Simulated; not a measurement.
NbIr3 (Cu3Au type, Pm-3m) under volume change, DFT-PBE with PAW potentials, scaled uniformly.

```
V (Å³/atom)  E − E(relaxed) (meV/atom)  P (GPa)
-----------  -------------------------  -------
13.718                           143.5    37.11
14.170                            60.0    22.54
14.622                            14.1    10.30
15.074                             0.0     0.00
15.526                            12.6    -8.65
15.979                            47.5   -15.90
16.431                           101.2   -21.96
```

What does a third-order Birch–Murnaghan fit give for V₀, B₀ and B′?

V₀ = 15.07 Å³/atom, B₀ = 314 GPa, B′ = 4.8.

The workflow started from an entry of the Crystallography Open Database (COD). Its standing as an ambient phase is unchecked. The cell was relaxed with PBE under the symmetry of its start; its stability against distortions is not shown here. No spin polarisation was allowed. Scalar-relativistic: spin–orbit coupling is off unless named, which matters more the heavier the elements.

Potentials: the later of the program's two PAW sets.
